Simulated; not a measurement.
# CuPO₄: reading a single point

```
Cu P O
1.0
    -2.40632    2.40632    3.27457
     2.40632   -2.40632    3.27457
     2.40632    2.40632   -3.27457
Cu P O
1 1 4
Direct
  0.00000 0.00000 0.00000
  0.25000 0.75000 0.50000
  0.36800 0.38990 0.49790
  0.61010 0.10800 0.97810
  0.89200 0.87010 0.50210
  0.12990 0.63200 0.02190
```

Method: PBE0, collinear spin; PAW, plane waves to 420 eV, 5×5×5 Γ-centred mesh, fermi-dirac occupations (width 0.1 eV), atoms fixed. The cell carries a charge of -1 e on a uniform background.

Magnetic state (reached from a saved solution, and it need not be the lowest): Cu1 up.

**Moments.** Cu1 +0.74 μB of spin moment in Bader basins; net size 1.00 μB a cell.
**Forces.** The largest is on O3 (and as large on other atoms): 6.29 eV/Å, components (4.39, -4.01, 2.06). It makes 7° with the line to a nearest neighbour, P2 at 1.81 Å, pointing towards it.
**Band edges.** Within 0.7 eV of the edges, the states project mainly on O p (73 %) and Cu d (24 %) below the gap and on Cu d (66 %) and O p (25 %) above it.
**Electronic structure.** The gap on the k mesh is 3.59 eV; the mesh may miss the band edges, so the true gap of this level can be smaller.

Origin: a known structure type with other elements, at an estimated volume, so it need not be a known compound. Caveats: an odd or shifted mesh can miss the band edges, so this level's true gap may be smaller; atoms or cell far from equilibrium; charged cell with a uniform background; the exchange threshold is loose for a stress; the SCF threshold is loose for a stress.

Run time: the run behind this (6 atoms in its input) needed 3.2 min of wall time on 2 threads (processor not recorded). The program was a development build.
